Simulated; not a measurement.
Input file for the program:

Input:
```yaml
crystal:
  lattice:
    - [0.0, 3.8484837709, 3.8484837709]
    - [3.8484837709, 0.0, 3.8484837709]
    - [3.8484837709, 3.8484837709, 0.0]
  atoms:
    - { symbol: Sr, position: [0.25, 0.25, 0.25] }
    - { symbol: Sr, position: [0.0, 0.0, 0.0] }
    - { symbol: Ir, position: [0.625, 0.125, 0.625] }
    - { symbol: Ir, position: [0.625, 0.625, 0.625] }
    - { symbol: Ir, position: [0.125, 0.625, 0.625] }
    - { symbol: Ir, position: [0.625, 0.625, 0.125] }
kpoints:
  mp_grid: { grid: [9, 9, 9] }
hamiltonian:
  xc: r2scan
  pseudopotentials: { kind: paw }
scf:
  occupations: { method: gaussian, width: 0.1 }
relax:
  f_tol: 0.01
  max_steps: 60
  cell: { stress_tol: 0.015 }
output: { eigenvalues: true }
```

Output (shortened):

```
Pseudopotential: Sr, paw, valence charge 10
Pseudopotential: Ir, paw, valence charge 17
Functional definition: r2SCAN
Crystal: 6 atoms, lattice volume = 113.998 Å³
Basis set: ecut = 500 eV, 2891 PW (Γ), exchange–correlation on 160×160×160 points (64 copies of the dense FFT grid, shifted against one another)
Bands: 53, of which v1, the nominal top of the filled ones, is band 44 counted from 1 (43 counted from 0)
Symmetry: 48 space group operations
Space group: Fd-3m (ITA 227), of the structure as read, at distance tolerance 4.8e-5 Å
k-points: 35 of 729
SCF iter   1: F=—  HF=-54906.897558 eV  |F-HF|=—  |Δ(HF+E_count)|=         —  Δρ=1.50e-2  dr2=3.47e-1  dr2_τ=1.88e-1  ethr=1.77e-3  ⟨swp⟩=9.0  Hψ=8095  notcnv=0  defer=17
preconditioner: auto → Kerker (q_TF=auto, 2.613 Å⁻¹)
SCF iter   2: F=—  HF=-54907.102180 eV  |F-HF|=—  |Δ(HF+E_count)|=   2.05e-1  Δρ=7.27e-3  dr2=9.32e-2  dr2_τ=6.09e-3  ethr=3.94e-4  ⟨swp⟩=3.5  Hψ=3289  notcnv=0  defer=80
SCF iter   3: F=—  HF=-54907.090859 eV  |F-HF|=—  |Δ(HF+E_count)|=   1.13e-2  Δρ=1.97e-3  dr2=8.06e-3  dr2_τ=4.89e-4  ethr=1.06e-4  ⟨swp⟩=2.0  Hψ=2343  notcnv=0  defer=80
SCF iter   4: F=—  HF=-54907.089863 eV  |F-HF|=—  |Δ(HF+E_count)|=   9.96e-4  Δρ=6.07e-4  dr2=1.28e-3  dr2_τ=3.21e-5  ethr=9.16e-6  ⟨swp⟩=2.3  Hψ=2912  notcnv=0  defer=80
SCF iter   5: F=—  HF=-54907.089694 eV  |F-HF|=—  |Δ(HF+E_count)|=   1.69e-4  Δρ=3.23e-4  dr2=1.32e-4  dr2_τ=1.06e-5  ethr=1.46e-6  ⟨swp⟩=2.0  Hψ=2659  notcnv=0  defer=80
SCF iter   6: F=—  HF=-54907.089692 eV  |F-HF|=—  |Δ(HF+E_count)|=   2.11e-6  Δρ=5.75e-5  dr2=4.17e-6  dr2_τ=1.37e-7  ethr=1.49e-7  ⟨swp⟩=2.0  Hψ=2391  notcnv=0  defer=80
SCF iter   7: F=—  HF=-54907.089700 eV  |F-HF|=—  |Δ(HF+E_count)|=   7.50e-6  Δρ=9.89e-6  dr2=1.28e-7  dr2_τ=3.87e-9  ethr=4.74e-9  ⟨swp⟩=2.0  Hψ=2746  notcnv=0  defer=80
SCF iter   8: F=-54907.089700 eV  HF=-54907.089700 eV  |F-HF|=2.98e-10  |Δ(HF+E_count)|=   6.88e-8  Δρ=2.28e-6  dr2=5.75e-9  dr2_τ=4.77e-10  ethr=1.14e-10  ⟨swp⟩=11.9  Hψ=8239  notcnv=0
SCF 1 converged in 8 iterations: F = -54907.089700 eV  dr2 = 5.75e-9
relax step   1: F+E_penalty+E_count = -54907.08969957 eV  Δ(F+E_penalty+E_count) = +0.000e0 eV  max|allowed force component| = 3.084e-18 eV/Å  Δτ_max = 0.0000 Å  P = -0.003 GPa  Ω = 113.998 Å³  (8 SCF iters, dr2 threshold 1.00e-7 eV, accepted)
Crystal: 6 atoms, lattice volume = 113.998 Å³
iter 1 solved again at ethr=1.52e-6 eV; its pass at ethr=3.10e-3 eV (dr2=1.34e-3 eV) is discarded
SCF iter   1: F=—  HF=-54907.089706 eV  |F-HF|=—  |Δ(HF+E_count)|=         —  Δρ=4.34e-6  dr2=1.01e-8  dr2_τ=1.08e-8  ethr=1.52e-6  ⟨swp⟩=3.1  Hψ=12672  notcnv=0
preconditioner: auto → Kerker (q_TF=auto, 2.613 Å⁻¹)
SCF iter   2: F=—  HF=-54907.089700 eV  |F-HF|=—  |Δ(HF+E_count)|=   6.79e-6  Δρ=2.16e-6  dr2=4.66e-9  dr2_τ=9.48e-9  ethr=1.15e-11  ⟨swp⟩=4.8  Hψ=6164  notcnv=0
SCF iter   3: F=—  HF=-54907.089700 eV  |F-HF|=—  |Δ(HF+E_count)|=  9.46e-11  Δρ=1.53e-6  dr2=2.56e-9  dr2_τ=4.74e-10  ethr=5.30e-12  ⟨swp⟩=1.0  Hψ=1855  notcnv=0
SCF iter   4: F=—  HF=-54907.089700 eV  |F-HF|=—  |Δ(HF+E_count)|=  2.26e-10  Δρ=3.33e-7  dr2=2.45e-10  dr2_τ=3.60e-11  ethr=2.91e-12  ⟨swp⟩=2.1  Hψ=2575  notcnv=0
SCF iter   5: F=—  HF=-54907.089700 eV  |F-HF|=—  |Δ(HF+E_count)|=  7.28e-12  Δρ=2.23e-7  dr2=2.71e-11  dr2_τ=1.28e-11  ethr=1.00e-12  ⟨swp⟩=1.5  Hψ=1885  notcnv=0
SCF iter   6: F=-54907.089700 eV  HF=-54907.089700 eV  |F-HF|=7.28e-12  |Δ(HF+E_count)|=  2.18e-11  Δρ=3.59e-8  dr2=1.02e-12  dr2_τ=1.83e-12  ethr=1.00e-12  ⟨swp⟩=5.6  Hψ=8943  notcnv=0
SCF 2 converged in 6 iterations: F = -54907.089700 eV  dr2 = 1.02e-12
relax step   2: F+E_penalty+E_count = -54907.08969957 eV  Δ(F+E_penalty+E_count) = -1.812e-9 eV  max|allowed force component| = 5.108e-18 eV/Å  Δτ_max = 0.0000 Å  P = -0.003 GPa  Ω = 113.998 Å³  stress off target by 3.06e-3 GPa  SCF on the basis re-selected …
basis re-selected at this cell: Δ(F+E_penalty+E_count) = -1.812e-9 eV, ΔP =  0.000 GPa vs the last step
the relaxation is at rest under the 48 symmetry operations that the run kept from its start: a minimum is not shown …
SCF converged after 6 iterations
Free energy (F): -54907.089700 eV
Harris-Foulkes:  -54907.089700 eV  (|F-HF|=7.28e-12)
Internal energy: -54907.054126 eV  (E = F + TS)
E sigma→0 (E₀):  -54907.071913 eV
Entropy (-TS):   -0.035573 eV (-5.929 meV/atom)
Fermi energy:    16.959790 eV
--- Per-component energies (eV) ---
  E_band       = -902.583977
  E_kinetic    = 2989.672359
  E_local      = -7720.354425  (includes V_loc(G=0)·N_el)
  E_nonlocal   = 705.220982
  E_hartree    = 2877.960088
  E_xc         = -1349.695036
  E_vxc        = -1691.200168  (∫ρ·V_xc dr)
  E_paw        = -42431.417568  (= ΣΔE_a)
  E_vpaw       = -1044.263099  (= ΣTr[D̂ρ^β])
  E_aug_tail   = -0.000068  (compensation charges beyond the density's cutoff)
  E_vtau       = 102.420231  (kinetic-family band-sum trace: ∫τ·v_τ [+ j·A + Jᵃ·Aᵃ] dr)
  E_ewald      = -9976.880811
  E_core_change = -1.559647  (= ΣΔE_core)
  E_smearing   = -0.035573  (= −TS)
  E_closure    =  0.000000  (closes the sum)
  Σ components = -54907.089700   (vs F -54907.089700, Δ=0.00e0)
  [band-id]    e_kinetic+e_local+e_nonlocal+2·e_hartree+e_vxc+e_vpaw+e_augmentation_tail+e_vtau = -902.584013   (vs E_band -902.583977, Δ=-3.54e-5)
--- Forces (eV/Å), atoms counted from 1 ---
  atom   1  Sr     0.00000000     0.00000000     0.00000000
  atom   2  Sr     0.00000000     0.00000000     0.00000000
  atom   3  Ir     0.00000000     0.00000000     0.00000000
  atom   4  Ir     0.00000000     0.00000000     0.00000000
  atom   5  Ir     0.00000000     0.00000000     0.00000000
  atom   6  Ir     0.00000000     0.00000000     0.00000000
  max |Σ_I F_I| component: 4.05e-18 eV/Å
--- Stress (GPa, compression-positive) ---
       -0.003064       0.000000       0.000000
        0.000000      -0.003064       0.000000
        0.000000       0.000000      -0.003064
  P = ⅓ Tr σ = -0.0031 GPa (-0.031 kbar)
--- Band table (eV; the first three rows and the last of 35) ---
  k-point 0: bands = ["-76.5617", "-76.5124", "-76.5124", "-76.5124", "-33.5012", "-33.0186", "-33.0186", "-33.0186", "-32.7691", "-32.7691", "-32.6196", "-32.6196", "-32.6196", "-32.5270", "-32.5270", "-32.5270", "-18.4762", "-18.2653", "-0.2412", "-0.2412", …
  k-point 1: bands = ["-76.5606", "-76.5135", "-76.5124", "-76.5124", "-33.4880", "-33.0205", "-33.0138", "-33.0138", "-32.7661", "-32.7661", "-32.6321", "-32.6213", "-32.6213", "-32.5334", "-32.5334", "-32.5269", "-18.4711", "-18.2701", "-0.2460", "-0.2460", …
  k-point 2: bands = ["-76.5575", "-76.5166", "-76.5124", "-76.5124", "-33.4522", "-33.0267", "-33.0014", "-33.0014", "-32.7566", "-32.7566", "-32.6650", "-32.6279", "-32.6279", "-32.5496", "-32.5496", "-32.5269", "-18.4570", "-18.2835", "-0.2576", "-0.2576", …
  k-point 34: bands = ["-76.5404", "-76.5338", "-76.5124", "-76.5124", "-33.2549", "-33.1794", "-32.9338", "-32.9289", "-32.7484", "-32.7410", "-32.7000", "-32.6763", "-32.6282", "-32.6119", "-32.5837", "-32.5708", "-18.3827", "-18.3557", "-0.3921", …
--- Relaxed structure (1 steps of the walk, 1 accepted, 1 SCFs on fresh bases) ---
  F+E_penalty+E_count = -54907.08969957 eV   max|allowed force component| = 5.108e-18 eV/Å   (the final SCF, on the basis selected at the relaxed cell)
  cell:  # Å, volume = 113.9985 Å³
    - [0.0, 3.8484837709, 3.8484837709]
    - [3.8484837709, 0.0, 3.8484837709]
    - [3.8484837709, 3.8484837709, 0.0]
  atoms:
    - { symbol: Sr, position: [0.25, 0.25, 0.25] }
    - { symbol: Sr, position: [0.0, 0.0, 0.0] }
    - { symbol: Ir, position: [0.625, 0.125, 0.625] }
    - { symbol: Ir, position: [0.625, 0.625, 0.625] }
    - { symbol: Ir, position: [0.125, 0.625, 0.625] }
    - { symbol: Ir, position: [0.625, 0.625, 0.125] }
```

Cost: about 30 core-seconds (a rough figure) on shared cores.

The first step of the workflow began from a Materials Project structure, measured or hypothetical; the Crystallography Open Database files this formula in space group No. 227, but the cells were not matched. Its standing as an ambient phase is unchecked. The r²SCAN relaxation kept the symmetry of its start; its stability against distortions is not shown here. No spin polarisation was allowed. Scalar-relativistic: spin–orbit coupling is off unless named, which matters more the heavier the elements.

Potentials: the later of the program's two PAW sets.

The program is a plane-wave DFT code.
